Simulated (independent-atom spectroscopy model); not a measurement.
## X-ray reflectivity of Au / Pt / GaN

Simulated: specular X-ray reflectivity by Parratt recursion with Névot-Croce roughness and Henke factors; no beam divergence or background; θ is the grazing angle of incidence, not 2θ. Photon energy 6930.3 eV; layers from the top.

```
layer  density (g/cm³)  thickness (nm)  roughness of its top (nm)
   Au            17.39            1.79                        0.6
   Pt            18.88            1.63                       0.15
  GaN             6.15       substrate                       0.54
```

| θ (°) | log₁₀ R |
| --- | --- |
| 0.1 | -0.02 |
| 0.15 | -0.03 |
| 0.2 | -0.04 |
| 0.25 | -0.06 |
| 0.3 | -0.07 |
| 0.35 | -0.10 |
| 0.4 | -0.20 |
| 0.45 | -0.34 |
| 0.5 | -0.45 |
| 0.55 | -0.55 |
| 0.6 | -0.65 |
| 0.65 | -0.75 |
| 0.7 | -0.86 |
| 0.75 | -0.97 |
| 0.8 | -1.08 |
| 0.85 | -1.20 |
| 0.9 | -1.32 |
| 0.95 | -1.45 |
| 1 | -1.59 |
| 1.05 | -1.73 |
| 1.1 | -1.88 |
| 1.15 | -2.04 |
| 1.2 | -2.21 |
| 1.25 | -2.40 |
| 1.3 | -2.60 |
| 1.35 | -2.82 |
| 1.4 | -3.08 |
| 1.45 | -3.38 |
| 1.5 | -3.75 |
| 1.55 | -4.26 |
| 1.6 | -5.08 |
| 1.65 | -5.20 |
| 1.7 | -4.55 |
| 1.75 | -4.22 |
| 1.8 | -4.04 |
| 1.85 | -3.92 |
| 1.9 | -3.86 |
| 1.95 | -3.82 |
| 2 | -3.81 |
| 2.05 | -3.82 |
| 2.1 | -3.84 |
| 2.15 | -3.88 |
| 2.2 | -3.93 |
| 2.25 | -3.99 |
| 2.3 | -4.06 |
| 2.35 | -4.14 |
| 2.4 | -4.23 |
| 2.45 | -4.33 |
| 2.5 | -4.43 |
| 2.55 | -4.55 |
| 2.6 | -4.68 |
| 2.65 | -4.81 |
| 2.7 | -4.96 |
| 2.75 | -5.12 |
| 2.8 | -5.29 |
| 2.85 | -5.48 |
| 2.9 | -5.67 |
| 2.95 | -5.88 |
| 3 | -6.09 |
| 3.05 | -6.28 |

The reflectivity stays below one half from 0.45° on. Away from its ends the grid shows 1 minimum deeper than 0.02 in log₁₀ R, and log₁₀ R is -6.3 at 3.05°.
